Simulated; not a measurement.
A run. Input:

Input:
```yaml
crystal:
  lattice:
    - [1.5670790378, 0.9047535043, 5.1211000001]
    - [-1.5670790378, 0.9047535043, 5.1211000001]
    - [0.0, -1.8095070087, 5.1211000001]
  atoms:
    - { symbol: B, position: [0.0, 0.0, 0.0] }
    - { symbol: N, position: [0.125, 0.125, 0.125] }
    - { symbol: Si, position: [0.5, 0.5, 0.5] }
    - { symbol: Si, position: [0.625033, 0.625033, 0.625033] }
kpoints:
  mp_grid: { grid: [9, 9, 9] }
hamiltonian:
  xc: r2scan
  pseudopotentials: { paw: { folder: ./paw }, kind: paw }
scf:
  occupations: { method: gaussian, width: 0.05 }
relax:
  f_tol: 0.02
  max_steps: 150
  cell: {}
output: { eigenvalues: true }
```

Output (shortened):

```
basis.fft_grid_basis auto: the FFT boxes are laid along the combinations [[1, 0, -1], [0, 1, -1], [0, 0, 1]] of the cell's own vectors, 3.134, 3.134 and 5.431 …
Pseudopotential: B, paw, valence charge 3
Pseudopotential: N, paw, valence charge 5
Pseudopotential: Si, paw, valence charge 4
Functional definition: r2SCAN
Crystal: 4 atoms, lattice volume = 43.565 Å³
Basis set: ecut = 500 eV, 1105 PW (Γ), FFT grids on a1−a3, a2−a3, a3, exchange–correlation on 96×96×160 points (64 copies of the dense FFT grid, shifted against one another)
Bands: 12, of which v1, the nominal top of the filled ones, is band 8 counted from 1 (7 counted from 0)
Symmetry: 6 space group operations
Space group: R3m (ITA 160), of the structure as read, at distance tolerance 3.5e-5 Å
k-points: 85 of 729 (time reversal used)
SCF 1 converged in 10 iterations: F = -1817.717874 eV  dr2 = 4.96e-8
relax step   1: F+E_penalty+E_count = -1817.71787364 eV  Δ(F+E_penalty+E_count) = +0.000e0 eV  max|allowed force component| = 9.003e0 eV/Å  Δτ_max = 0.0000 Å  P = +21.712 GPa  Ω = 43.565 Å³  (10 SCF iters, dr2 threshold 1.00e-7 eV, accepted)
Crystal: 4 atoms, lattice volume = 45.689 Å³
Basis set: ecut = 500 eV, 1159 PW (Γ), FFT grids on a1−a3, a2−a3, a3, exchange–correlation on 96×96×160 points (64 copies of the dense FFT grid, shifted against one another)
SCF 2 converged in 8 iterations: F = -1819.200682 eV  dr2 = 3.80e-8
relax step   2: F+E_penalty+E_count = -1819.20068173 eV  Δ(F+E_penalty+E_count) = -1.483e0 eV  max|allowed force component| = 1.180e0 eV/Å  Δτ_max = 0.1294 Å  P = +1.905 GPa  Ω = 45.689 Å³  energy of the carried Pulay correction = -5.352e-4 eV  (8 SCF iters, …
Crystal: 4 atoms, lattice volume = 45.594 Å³
Basis set: ecut = 500 eV, 1147 PW (Γ), FFT grids on a1−a3, a2−a3, a3, exchange–correlation on 96×96×160 points (64 copies of the dense FFT grid, shifted against one another)
SCF 3 converged in 7 iterations: F = -1819.285733 eV  dr2 = 1.57e-7
relax step   3: F+E_penalty+E_count = -1819.28573282 eV  Δ(F+E_penalty+E_count) = -8.505e-2 eV  max|allowed force component| = 5.517e-1 eV/Å  Δτ_max = 0.0517 Å  P = +1.176 GPa  Ω = 45.594 Å³  energy of the carried Pulay correction = -5.117e-4 eV  (7 SCF …
Crystal: 4 atoms, lattice volume = 46.293 Å³
Basis set: ecut = 500 eV, 1171 PW (Γ), FFT grids on a1−a3, a2−a3, a3, exchange–correlation on 96×96×160 points (64 copies of the dense FFT grid, shifted against one another)
SCF 4 converged in 8 iterations: F = -1819.299812 eV  dr2 = 4.69e-8
relax step   4: F+E_penalty+E_count = -1819.29981167 eV  Δ(F+E_penalty+E_count) = -1.408e-2 eV  max|allowed force component| = 5.346e-2 eV/Å  Δτ_max = 0.0270 Å  P = -1.202 GPa  Ω = 46.293 Å³  energy of the carried Pulay correction = -6.825e-4 eV  (8 SCF …
Crystal: 4 atoms, lattice volume = 45.876 Å³
SCF 5 converged in 6 iterations: F = -1819.302322 eV  dr2 = 3.65e-7
relax step   5: F+E_penalty+E_count = -1819.30232189 eV  Δ(F+E_penalty+E_count) = -2.510e-3 eV  max|allowed force component| = 1.793e-1 eV/Å  Δτ_max = 0.0080 Å  P = -0.044 GPa  Ω = 45.876 Å³  energy of the carried Pulay correction = -5.810e-4 eV  (6 SCF …
Crystal: 4 atoms, lattice volume = 45.891 Å³
SCF 6 converged in 5 iterations: F = -1819.304043 eV  dr2 = 3.52e-7
relax step   6: F+E_penalty+E_count = -1819.30404318 eV  Δ(F+E_penalty+E_count) = -1.721e-3 eV  max|allowed force component| = 6.639e-2 eV/Å  Δτ_max = 0.0070 Å  P = -0.324 GPa  Ω = 45.891 Å³  energy of the carried Pulay correction = -5.846e-4 eV  (5 SCF …
Crystal: 4 atoms, lattice volume = 45.747 Å³
SCF 7 converged in 6 iterations: F = -1819.304560 eV  dr2 = 3.54e-8
relax step   7: F+E_penalty+E_count = -1819.30455999 eV  Δ(F+E_penalty+E_count) = -5.168e-4 eV  max|allowed force component| = 3.661e-2 eV/Å  Δτ_max = 0.0038 Å  P = +0.092 GPa  Ω = 45.747 Å³  energy of the carried Pulay correction = -5.494e-4 eV  (6 SCF …
Crystal: 4 atoms, lattice volume = 45.747 Å³
SCF 8 converged in 6 iterations: F = -1819.304510 eV  dr2 = 3.24e-8
relax step   8: F+E_penalty+E_count = -1819.30451036 eV  Δ(F+E_penalty+E_count) = +4.963e-5 eV  max|allowed force component| = 6.333e-2 eV/Å  Δτ_max = 0.0050 Å  P = -0.115 GPa  Ω = 45.747 Å³  energy of the carried Pulay correction = -5.492e-4 eV  (6 SCF …
Crystal: 4 atoms, lattice volume = 45.748 Å³
SCF 9 converged in 9 iterations: F = -1819.304636 eV  dr2 = 4.63e-12
relax step   9: F+E_penalty+E_count = -1819.30463582 eV  Δ(F+E_penalty+E_count) = -7.583e-5 eV  max|allowed force component| = 2.172e-3 eV/Å  Δτ_max = 0.0019 Å  P = -0.001 GPa  Ω = 45.748 Å³  energy of the carried Pulay correction = -5.495e-4 eV  (9 SCF iters, accepted)
Crystal: 4 atoms, lattice volume = 45.748 Å³
Basis set: ecut = 500 eV, 1147 PW (Γ), FFT grids on a1−a3, a2−a3, a3, exchange–correlation on 96×96×180 points (64 copies of the dense FFT grid, shifted against one another)
SCF 10 converged in 6 iterations: F = -1819.305152 eV  dr2 = 3.47e-11
relax step  10: F+E_penalty+E_count = -1819.30515174 eV  Δ(F+E_penalty+E_count) = -5.159e-4 eV  max|allowed force component| = 1.925e-3 eV/Å  Δτ_max = 0.0000 Å  P = -0.005 GPa  Ω = 45.748 Å³  stress off target by 2.20e-2 GPa  SCF on the basis re-selected at …
SCF converged after 6 iterations
Free energy (F): -1819.305152 eV
Harris-Foulkes:  -1819.305152 eV  (|F-HF|=6.34e-11)
Internal energy: -1819.303405 eV  (E = F + TS)
E sigma→0 (E₀):  -1819.304279 eV
Entropy (-TS):   -0.001746 eV (-0.437 meV/atom)
Fermi energy:    10.147037 eV
--- Per-component energies (eV) ---
  E_band       = 28.691521
  E_kinetic    = 264.051572
  E_local      = -290.946534  (includes V_loc(G=0)·N_el)
  E_nonlocal   = 85.855863
  E_hartree    = 106.899865
  E_xc         = -197.614180
  E_vxc        = -228.927699  (∫ρ·V_xc dr)
  E_paw        = -1245.634719  (= ΣΔE_a)
  E_vpaw       = -26.266225  (= ΣTr[D̂ρ^β])
  E_aug_tail   = 0.000043  (compensation charges beyond the density's cutoff)
  E_vtau       = 11.124704  (kinetic-family band-sum trace: ∫τ·v_τ [+ j·A + Jᵃ·Aᵃ] dr)
  E_ewald      = -541.714442
  E_core_change = -0.200873  (= ΣΔE_core)
  E_smearing   = -0.001746  (= −TS)
  E_closure    =  0.000000  (closes the sum)
  Σ components = -1819.305152   (vs F -1819.305152, Δ=0.00e0)
--- Forces (eV/Å), atoms counted from 1 ---
  atom   1  B      0.00000000     0.00000000     0.00175168
  atom   2  N      0.00000000     0.00000000     0.00004523
  atom   3  Si     0.00000000     0.00000000     0.00013032
  atom   4  Si     0.00000000     0.00000000    -0.00192395
  max |Σ_I F_I| component: 3.28e-6 eV/Å
--- Stress (GPa, compression-positive) ---
       -0.018711       0.000000       0.000000
        0.000000      -0.018711       0.000000
        0.000000       0.000000       0.021997
  P = ⅓ Tr σ = -0.0051 GPa (-0.051 kbar)
--- Band table (eV; the first three rows and the last of 85) ---
  k-point 0: bands = ["-10.5466", "-2.5010", "-0.9602", "4.0961", "4.0961", "7.2437", "9.3534", "11.3190", "11.3190", "13.9925", "14.3573", "14.3573"]
  k-point 1: bands = ["-10.3992", "-2.3337", "-0.7651", "3.2877", "3.9282", "7.1068", "10.0215", "10.2520", "10.8232", "13.5434", "14.3810", "14.7192"]
  k-point 2: bands = ["-9.9895", "-1.8645", "-0.3149", "1.9118", "3.5426", "6.5962", "7.9494", "9.9232", "11.1041", "12.8125", "14.5896", "15.4350"]
  k-point 84: bands = ["-10.3522", "-3.4715", "2.0839", "3.0570", "3.9231", "4.4024", "9.9586", "10.7757", "11.3237", "13.5568", "14.4302", "14.8341"]
--- Relaxed structure (9 steps of the walk, 8 accepted, 1 SCFs on fresh bases) ---
  F+E_penalty+E_count = -1819.30515174 eV   max|allowed force component| = 1.925e-3 eV/Å   (the final SCF, on the basis selected at the relaxed cell)
  cell:  # Å, volume = 45.7478 Å³
    - [1.5690006819408002, 0.9058629660597686, 5.364554635544904]
    - [-1.5690006819408002, 0.9058629660597686, 5.364554635544904]
    - [9.159913745281933e-18, -1.8117259321719137, 5.364554635536059]
  atoms:
    - { symbol: B, position: [0.01232620966566173, 0.012326209665661725, 0.012326209665661723] }
    - { symbol: N, position: [0.11490797283658621, 0.11490797283658621, 0.11490797283658621] }
    - { symbol: Si, position: [0.4895748981730165, 0.4895748981730165, 0.4895748981730165] }
    - { symbol: Si, position: [0.6332239193247359, 0.6332239193247359, 0.6332239193247359] }
```

Cost: about 3 core-minutes (a rough figure) on shared cores.

The start of the workflow was typed in or built on a structure type; neither database checked (COD, Materials Project) lists it. Its standing as an ambient phase is unchecked. Symmetry was held in the r²SCAN relaxation; whether a distortion lowers the energy is not shown.

Potentials: the earlier of the program's two PAW sets. The files were generated under PBE; for other functionals the program regenerates the frozen cores, and for LDA and PBEsol the local potential too.

The program is a plane-wave DFT code.
